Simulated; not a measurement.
Input file for the program:

Input:
```yaml
crystal:
  lattice:
    - [-2.002120814, 2.8193134935, 6.008674051]
    - [2.002120814, -2.8193134935, 6.008674051]
    - [2.002120814, 2.8193134935, -6.008674051]
  atoms:
    - { symbol: Y, position: [0.835803308, 0.335803308, 0.5] }
    - { symbol: Y, position: [0.164196692, 0.664196692, 0.5] }
    - { symbol: Y, position: [0.5, 0.0, 0.5] }
    - { symbol: Si, position: [0.0, 0.0, 0.0] }
    - { symbol: S, position: [0.6673794088, 0.6673794088, 0.0] }
    - { symbol: S, position: [0.3326205912, 0.3326205912, 0.0] }
kpoints:
  mp_grid: { grid: [13, 13, 13] }
hamiltonian:
  xc: r2scan
  pseudopotentials: { kind: paw }
scf:
  occupations: { method: gaussian, width: 0.05 }
relax:
  f_tol: 0.01
  max_steps: 60
  cell: { stress_tol: 0.008 }
output: { eigenvalues: true }
```

Output (shortened):

```
basis.fft_grid_basis auto: the FFT boxes are laid along the combinations [[1, 0, 1], [0, 1, 1], [0, 0, 1]] of the cell's own vectors, 5.639, 4.004 and 6.933 Å …
Pseudopotential: Y, paw, valence charge 11
Pseudopotential: Si, paw, valence charge 4
Pseudopotential: S, paw, valence charge 6
Functional definition: r2SCAN
Crystal: 6 atoms, lattice volume = 135.666 Å³
Basis set: ecut = 500 eV, 3421 PW (Γ), FFT grids on a1+a3, a2+a3, a3, exchange–correlation on 180×120×216 points (64 copies of the dense FFT grid, shifted against one another)
Bands: 31, of which v1, the nominal top of the filled ones, is band 25 counted from 1 (24 counted from 0)
Symmetry: 8 space group operations
Space group: Immm (ITA 71), of the structure as read, at distance tolerance 5.1e-5 Å
k-points: 343 of 2197
SCF iter   1: F=—  HF=-14041.110720 eV  |F-HF|=—  |Δ(HF+E_count)|=         —  Δρ=5.92e-3  dr2=7.49e-2  dr2_τ=3.20e-2  ethr=1.77e-3  ⟨swp⟩=6.2  Hψ=44641  notcnv=0  defer=11
preconditioner: auto → Kerker (q_TF=auto, 2.302 Å⁻¹)
SCF iter   2: F=—  HF=-14041.231331 eV  |F-HF|=—  |Δ(HF+E_count)|=   1.21e-1  Δρ=4.07e-3  dr2=3.94e-2  dr2_τ=3.20e-4  ethr=1.53e-4  ⟨swp⟩=2.6  Hψ=20879  notcnv=0  defer=546
SCF iter   3: F=—  HF=-14041.224789 eV  |F-HF|=—  |Δ(HF+E_count)|=   6.54e-3  Δρ=1.08e-3  dr2=2.41e-3  dr2_τ=2.39e-4  ethr=8.04e-5  ⟨swp⟩=3.8  Hψ=20976  notcnv=0  defer=546
SCF iter   4: F=—  HF=-14041.224857 eV  |F-HF|=—  |Δ(HF+E_count)|=   6.73e-5  Δρ=3.51e-4  dr2=4.18e-4  dr2_τ=6.15e-6  ethr=4.92e-6  ⟨swp⟩=2.0  Hψ=14372  notcnv=0  defer=546
SCF iter   5: F=—  HF=-14041.224847 eV  |F-HF|=—  |Δ(HF+E_count)|=   9.92e-6  Δρ=1.04e-4  dr2=5.68e-5  dr2_τ=7.44e-7  ethr=8.54e-7  ⟨swp⟩=2.0  Hψ=13499  notcnv=0  defer=546
SCF iter   6: F=—  HF=-14041.224771 eV  |F-HF|=—  |Δ(HF+E_count)|=   7.54e-5  Δρ=3.74e-5  dr2=3.10e-6  dr2_τ=6.15e-8  ethr=1.16e-7  ⟨swp⟩=2.0  Hψ=15090  notcnv=0  defer=546
SCF iter   7: F=-14041.224772 eV  HF=-14041.224772 eV  |F-HF|=3.25e-8  |Δ(HF+E_count)|=   9.11e-7  Δρ=6.55e-6  dr2=9.05e-8  dr2_τ=4.99e-9  ethr=2.04e-10  ⟨swp⟩=9.0  Hψ=54356  notcnv=0
SCF 1 converged in 7 iterations: F = -14041.224772 eV  dr2 = 9.05e-8
relax step   1: F+E_penalty+E_count = -14041.22477223 eV  Δ(F+E_penalty+E_count) = +0.000e0 eV  max|allowed force component| = 5.278e-3 eV/Å  Δτ_max = 0.0000 Å  P = -0.005 GPa  Ω = 135.666 Å³  (7 SCF iters, dr2 threshold 1.00e-7 eV, accepted)
Crystal: 6 atoms, lattice volume = 135.645 Å³
iter 1 solved again at ethr=8.19e-8 eV; its pass at ethr=3.10e-3 eV (dr2=4.01e-5 eV) is discarded
SCF iter   1: F=—  HF=-14041.224516 eV  |F-HF|=—  |Δ(HF+E_count)|=         —  Δρ=1.52e-4  dr2=3.69e-5  dr2_τ=4.92e-4  ethr=8.19e-8  ⟨swp⟩=3.2  Hψ=62053  notcnv=0
preconditioner: auto → Kerker (q_TF=auto, 2.302 Å⁻¹)
SCF iter   2: F=—  HF=-14041.224834 eV  |F-HF|=—  |Δ(HF+E_count)|=   3.18e-4  Δρ=8.81e-5  dr2=1.72e-5  dr2_τ=3.92e-7  ethr=7.53e-8  ⟨swp⟩=2.0  Hψ=19070  notcnv=0
SCF iter   3: F=—  HF=-14041.224830 eV  |F-HF|=—  |Δ(HF+E_count)|=   3.80e-6  Δρ=2.32e-5  dr2=9.45e-7  dr2_τ=2.23e-7  ethr=3.50e-8  ⟨swp⟩=2.0  Hψ=14620  notcnv=0
SCF iter   4: F=—  HF=-14041.224759 eV  |F-HF|=—  |Δ(HF+E_count)|=   7.04e-5  Δρ=1.19e-5  dr2=2.67e-7  dr2_τ=1.43e-8  ethr=1.93e-9  ⟨swp⟩=2.4  Hψ=16982  notcnv=0
SCF iter   5: F=—  HF=-14041.224760 eV  |F-HF|=—  |Δ(HF+E_count)|=   8.59e-8  Δρ=2.45e-6  dr2=1.08e-8  dr2_τ=8.54e-10  ethr=5.46e-10  ⟨swp⟩=2.8  Hψ=18167  notcnv=0
SCF iter   6: F=-14041.224760 eV  HF=-14041.224760 eV  |F-HF|=7.53e-10  |Δ(HF+E_count)|=   7.21e-9  Δρ=8.65e-7  dr2=1.05e-9  dr2_τ=1.14e-10  ethr=1.80e-11  ⟨swp⟩=4.3  Hψ=33606  notcnv=0
SCF 2 converged in 6 iterations: F = -14041.224760 eV  dr2 = 1.05e-9
relax step   2: F+E_penalty+E_count = -14041.22475951 eV  Δ(F+E_penalty+E_count) = +1.272e-5 eV  max|allowed force component| = 9.383e-3 eV/Å  Δτ_max = 0.0021 Å  P = -0.006 GPa  Ω = 135.645 Å³  energy of the carried Pulay correction = +3.839e-6 eV  (6 SCF …
Crystal: 6 atoms, lattice volume = 135.648 Å³
iter 1 solved again at ethr=3.31e-8 eV; its pass at ethr=3.10e-3 eV (dr2=1.62e-5 eV) is discarded
SCF iter   1: F=—  HF=-14041.224776 eV  |F-HF|=—  |Δ(HF+E_count)|=         —  Δρ=8.96e-5  dr2=1.51e-5  dr2_τ=1.82e-4  ethr=3.31e-8  ⟨swp⟩=2.8  Hψ=62676  notcnv=0
preconditioner: auto → Kerker (q_TF=auto, 2.302 Å⁻¹)
SCF iter   2: F=—  HF=-14041.224884 eV  |F-HF|=—  |Δ(HF+E_count)|=   1.09e-4  Δρ=5.22e-5  dr2=7.25e-6  dr2_τ=1.27e-7  ethr=3.08e-8  ⟨swp⟩=2.0  Hψ=18888  notcnv=0
SCF iter   3: F=—  HF=-14041.224885 eV  |F-HF|=—  |Δ(HF+E_count)|=   5.17e-7  Δρ=1.45e-5  dr2=3.92e-7  dr2_τ=8.94e-8  ethr=1.48e-8  ⟨swp⟩=2.0  Hψ=14671  notcnv=0
SCF iter   4: F=—  HF=-14041.224812 eV  |F-HF|=—  |Δ(HF+E_count)|=   7.31e-5  Δρ=7.68e-6  dr2=1.20e-7  dr2_τ=5.64e-9  ethr=8.00e-10  ⟨swp⟩=2.1  Hψ=15070  notcnv=0
SCF iter   5: F=—  HF=-14041.224812 eV  |F-HF|=—  |Δ(HF+E_count)|=   2.88e-8  Δρ=1.56e-6  dr2=4.48e-9  dr2_τ=3.26e-10  ethr=2.46e-10  ⟨swp⟩=2.8  Hψ=17817  notcnv=0
SCF iter   6: F=—  HF=-14041.224812 eV  |F-HF|=—  |Δ(HF+E_count)|=   2.82e-9  Δρ=5.53e-7  dr2=4.02e-10  dr2_τ=4.60e-11  ethr=9.14e-12  ⟨swp⟩=2.0  Hψ=16327  notcnv=0
SCF iter   7: F=—  HF=-14041.224812 eV  |F-HF|=—  |Δ(HF+E_count)|=  4.67e-10  Δρ=1.18e-7  dr2=2.82e-11  dr2_τ=1.25e-12  ethr=1.00e-12  ⟨swp⟩=2.0  Hψ=16933  notcnv=0
SCF iter   8: F=-14041.224812 eV  HF=-14041.224812 eV  |F-HF|=5.46e-12  |Δ(HF+E_count)|=  2.55e-11  Δρ=2.29e-8  dr2=1.24e-12  dr2_τ=6.70e-14  ethr=1.00e-12  ⟨swp⟩=4.3  Hψ=44137  notcnv=0
SCF 3 converged in 8 iterations: F = -14041.224812 eV  dr2 = 1.24e-12
relax step   3: F+E_penalty+E_count = -14041.22481188 eV  Δ(F+E_penalty+E_count) = -3.965e-5 eV  max|allowed force component| = 5.224e-4 eV/Å  Δτ_max = 0.0008 Å  P = +0.002 GPa  Ω = 135.648 Å³  energy of the carried Pulay correction = +3.500e-6 eV  (8 SCF iters, accepted)
Crystal: 6 atoms, lattice volume = 135.648 Å³
iter 1 solved again at ethr=2.07e-7 eV; its pass at ethr=3.10e-3 eV (dr2=1.02e-4 eV) is discarded
SCF iter   1: F=—  HF=-14041.224880 eV  |F-HF|=—  |Δ(HF+E_count)|=         —  Δρ=2.50e-6  dr2=9.69e-9  dr2_τ=2.81e-9  ethr=2.07e-7  ⟨swp⟩=3.1  Hψ=70757  notcnv=0
preconditioner: auto → Kerker (q_TF=auto, 2.302 Å⁻¹)
SCF iter   2: F=—  HF=-14041.224808 eV  |F-HF|=—  |Δ(HF+E_count)|=   7.20e-5  Δρ=1.40e-6  dr2=2.77e-9  dr2_τ=9.39e-10  ethr=1.98e-11  ⟨swp⟩=3.1  Hψ=21410  notcnv=0
SCF iter   3: F=—  HF=-14041.224808 eV  |F-HF|=—  |Δ(HF+E_count)|=  3.02e-10  Δρ=9.36e-7  dr2=1.07e-9  dr2_τ=1.64e-10  ethr=5.64e-12  ⟨swp⟩=1.2  Hψ=10823  notcnv=0
SCF iter   4: F=—  HF=-14041.224808 eV  |F-HF|=—  |Δ(HF+E_count)|=  6.18e-11  Δρ=1.09e-7  dr2=5.00e-12  dr2_τ=3.01e-12  ethr=2.19e-12  ⟨swp⟩=2.0  Hψ=14665  notcnv=0
SCF iter   5: F=-14041.224808 eV  HF=-14041.224808 eV  |F-HF|=1.82e-12  |Δ(HF+E_count)|=  9.09e-12  Δρ=1.92e-8  dr2=5.77e-13  dr2_τ=8.66e-14  ethr=1.00e-12  ⟨swp⟩=6.0  Hψ=44940  notcnv=0
SCF 4 converged in 5 iterations: F = -14041.224808 eV  dr2 = 5.77e-13
relax step   4: F+E_penalty+E_count = -14041.22480762 eV  Δ(F+E_penalty+E_count) = +4.260e-6 eV  max|allowed force component| = 5.234e-4 eV/Å  Δτ_max = 0.0000 Å  P = +0.002 GPa  Ω = 135.648 Å³  stress off target by 2.58e-3 GPa  SCF on the basis re-selected at …
basis re-selected at this cell: Δ(F+E_penalty+E_count) = +4.260e-6 eV, ΔP =  0.000 GPa vs the last step
the relaxation is at rest under the 8 symmetry operations that the run kept from its start: a minimum is not shown …
SCF converged after 5 iterations
Stability not checked: this state was not tested for a lower state beside it, because too few of the mixer's solves of this state at the end of the SCF gave a …
Free energy (F): -14041.224808 eV
Harris-Foulkes:  -14041.224808 eV  (|F-HF|=1.82e-12)
Internal energy: -14041.222377 eV  (E = F + TS)
E sigma→0 (E₀):  -14041.223592 eV
Entropy (-TS):   -0.002431 eV (-0.405 meV/atom)
Fermi energy:    10.714053 eV
--- Per-component energies (eV) ---
  E_band       = -324.066034
  E_kinetic    = 1173.411421
  E_local      = -1941.184580  (includes V_loc(G=0)·N_el)
  E_nonlocal   = 230.134452
  E_hartree    = 619.787155
  E_xc         = -744.617528
  E_vxc        = -911.511385  (∫ρ·V_xc dr)
  E_paw        = -10263.440329  (= ΣΔE_a)
  E_vpaw       = -161.201378  (= ΣTr[D̂ρ^β])
  E_aug_tail   = 0.000017  (compensation charges beyond the density's cutoff)
  E_vtau       = 46.711113  (kinetic-family band-sum trace: ∫τ·v_τ [+ j·A + Jᵃ·Aᵃ] dr)
  E_ewald      = -3114.555158
  E_core_change = -0.757827  (= ΣΔE_core)
  E_smearing   = -0.002431  (= −TS)
  E_closure    =  0.000000  (closes the sum)
  Σ components = -14041.224808   (vs F -14041.224808, Δ=0.00e0)
  [band-id]    e_kinetic+e_local+e_nonlocal+2·e_hartree+e_vxc+e_vpaw+e_augmentation_tail+e_vtau = -324.066030   (vs E_band -324.066034, Δ=4.01e-6)
--- Forces (eV/Å), atoms counted from 1 ---
  atom   1  Y      0.00000000     0.00000000    -0.00052343
  atom   2  Y      0.00000000     0.00000000     0.00052343
  atom   3  Y      0.00000000     0.00000000     0.00000000
  atom   4  Si     0.00000000     0.00000000     0.00000000
  atom   5  S      0.00000000     0.00000000    -0.00012132
  atom   6  S      0.00000000     0.00000000     0.00012132
  max |Σ_I F_I| component: 1.08e-19 eV/Å
--- Stress (GPa, compression-positive) ---
        0.000769       0.000000       0.000000
        0.000000       0.001969       0.000000
        0.000000       0.000000       0.002581
  P = ⅓ Tr σ = 0.0018 GPa (0.018 kbar)
--- Band table (eV; the first three rows and the last of 343) ---
  k-point 0: bands = ["-34.0671", "-33.9685", "-33.9544", "-13.5695", "-13.4714", "-13.4405", "-13.4307", "-13.4039", "-13.2664", "-13.2645", "-13.2521", "-13.2280", "-4.3530", "-3.7664", "2.7138", "4.9378", "5.5216", "5.8252", "5.8908", "6.3950", "6.6163", …
  k-point 1: bands = ["-34.0666", "-33.9680", "-33.9544", "-13.5728", "-13.4628", "-13.4501", "-13.4420", "-13.3861", "-13.2731", "-13.2712", "-13.2524", "-13.2367", "-4.3122", "-3.7658", "2.7389", "4.9625", "5.4281", "5.8553", "5.9176", "6.3494", "6.5193", …
  k-point 2: bands = ["-34.0654", "-33.9663", "-33.9543", "-13.5756", "-13.4775", "-13.4507", "-13.4467", "-13.3604", "-13.3023", "-13.2881", "-13.2535", "-13.2479", "-4.1986", "-3.7641", "2.8143", "5.0317", "5.2776", "5.7735", "6.0358", "6.2115", "6.2461", …
  k-point 342: bands = ["-34.0659", "-33.9656", "-33.9575", "-13.5462", "-13.5116", "-13.4566", "-13.3686", "-13.3574", "-13.3215", "-13.2861", "-13.2707", "-13.2291", "-4.0659", "-4.0201", "2.4503", "5.5363", "5.6108", "5.7133", "6.2704", "6.3185", "6.5809", …
--- Relaxed structure (3 steps of the walk, 2 accepted, 1 SCFs on fresh bases) ---
  F+E_penalty+E_count = -14041.22480762 eV   max|allowed force component| = 5.234e-4 eV/Å   (the final SCF, on the basis selected at the relaxed cell)
  cell:  # Å, volume = 135.6476 Å³
    - [-2.0033421035192673, 2.819289224851465, 6.004231672613137]
    - [2.0033421035192673, -2.819289224851465, 6.004231672613137]
    - [2.0033421035192673, 2.819289224851465, -6.004231672613137]
  atoms:
    - { symbol: Y, position: [0.8357375535153987, 0.33573755351539875, 0.49999999999999994] }
    - { symbol: Y, position: [0.1642624464846013, 0.6642624464846013, 0.5] }
    - { symbol: Y, position: [0.49999999999999994, 0.0, 0.49999999999999994] }
    - { symbol: Si, position: [0.0, 0.0, 0.0] }
    - { symbol: S, position: [0.6673382678664186, 0.6673382678664186, 0.0] }
    - { symbol: S, position: [0.33266173213358163, 0.33266173213358163, 0.0] }
```

Cost: about 9 core-minutes (a rough figure) on shared cores.

The workflow started from a Materials Project entry (that database holds measured and hypothetical structures alike); the Crystallography Open Database copy checked does not list it. Whether it is the stable phase at ambient conditions was not checked. The cell was relaxed with r²SCAN under the symmetry of its start; whether a distortion lowers the energy is not shown. The run is not spin-polarised. Scalar-relativistic: spin–orbit coupling is off unless named, which matters more the heavier the elements.

Potentials: the later of the program's two PAW sets.

The program is a plane-wave DFT code.
